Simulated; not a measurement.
How far is this TaTiSi₄ from the hull?

The calculation used DFT PBE, scalar-relativistic, plane waves, PAW. All cells share a 420 eV cutoff and Γ-centred k meshes spaced at most about 0.3 Å⁻¹ (about 0.25 or finer for metals, 2π included). No spin polarisation.

Formation energies are uncorrected and refer to the elements' standard structures at the same level.

These are static total energies at zero pressure. Spin–orbit coupling, which can matter for Ta, is left out.

The competitors are the elements and 12 reference phases of this chemical system (from databases or known types, among them Ta2Si, Ta3Si, Ta5Si3, TaSi2, TaTi, TaTi3, Ti3Si, Ti5Si), relaxed at the same level; other known phases may be missing.

The candidate was reached from: Ti/Ta ordered on a cell of TiSi2.

```
CELL_PARAMETERS angstrom
3.59179 0.00000 0.00000
0.00000 1.77906 6.89211
0.00000 -1.77906 6.89211
ATOMIC_POSITIONS crystal
Ti 0.50000 0.89558 0.89558
Ta 0.00000 0.10735 0.10735
Si 0.50000 0.55386 0.55386
Si 0.00000 0.43610 0.43610
Si 0.50000 0.25324 0.25324
Si 0.00000 0.75388 0.75388
```

Task: Is it stable, and against what?

Result: Not stable. Its formation energy is -0.423 eV/atom. The lowest competing mixture at this composition is this:

```csv
phase,space group,source,share of atoms,ΔE_f (eV/atom)
TaSi2,P6_422 (No. 181),COD,0.5000,-0.479
TiSi2,Cmcm (No. 63),Materials Project,0.5000,-0.566
```

The mixture lies at -0.522 eV/atom, and the candidate lies 99 meV/atom above it (100 meV/atom from unrounded values). The candidate matches no cell in the subsets of the Crystallography Open Database and the Materials Project at hand. It is metastable at best. Checks: no imaginary mode on a 2×2×2 q mesh. It holds Si–Si nets (shortest 2.42 Å).
